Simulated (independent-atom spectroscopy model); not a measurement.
**X-ray reflectivity of AlAs / VO₂ / LiNbO₃ / SrTiO₃**

Calculated: specular X-ray reflectivity by Parratt recursion with Névot-Croce roughness and Henke factors; no beam divergence or background; θ is the grazing angle of incidence, not 2θ. Photon energy 6930.3 eV; layers from the top.

```
 layer  density (g/cm³)  thickness (nm)  roughness of its top (nm)
  AlAs             3.58            13.2                       0.35
   VO₂             4.17              39                       0.56
LiNbO₃             4.17            10.7                       0.52
SrTiO₃             5.12       substrate                       0.77
```

(θ (°), log₁₀ R): (0.070, -0.01), (0.090, -0.01), (0.110, -0.01), (0.130, -0.02), (0.150, -0.02), (0.170, -0.02), (0.190, -0.03), (0.210, -0.03), (0.230, -0.04), (0.250, -0.05), (0.270, -0.06), (0.290, -0.09), (0.310, -0.15), (0.330, -0.45), (0.350, -1.26), (0.370, -1.29), (0.390, -1.81), (0.410, -1.35), (0.430, -1.71), (0.450, -1.48), (0.470, -1.51), (0.490, -1.79), (0.510, -1.72), (0.530, -1.77), (0.550, -2.09), (0.570, -2.15), (0.590, -2.12), (0.610, -2.46), (0.630, -2.74), (0.650, -2.52), (0.670, -2.65), (0.690, -3.05), (0.710, -2.75), (0.730, -2.60), (0.750, -2.79), (0.770, -2.90), (0.790, -2.67), (0.810, -2.65), (0.830, -2.85), (0.850, -2.93), (0.870, -2.82), (0.890, -2.88), (0.910, -3.13), (0.930, -3.21), (0.950, -3.14), (0.970, -3.29), (0.990, -3.59), (1.010, -3.53), (1.030, -3.42), (1.050, -3.61), (1.070, -3.76), (1.090, -3.51), (1.110, -3.42), (1.130, -3.57), (1.150, -3.65), (1.170, -3.48), (1.190, -3.42), (1.210, -3.57), (1.230, -3.71), (1.250, -3.63)

The reflectivity stays below one half from 0.33° on. Away from its ends the grid shows 13 minima deeper than 0.02 in log₁₀ R, and log₁₀ R is -3.6 at 1.25°.
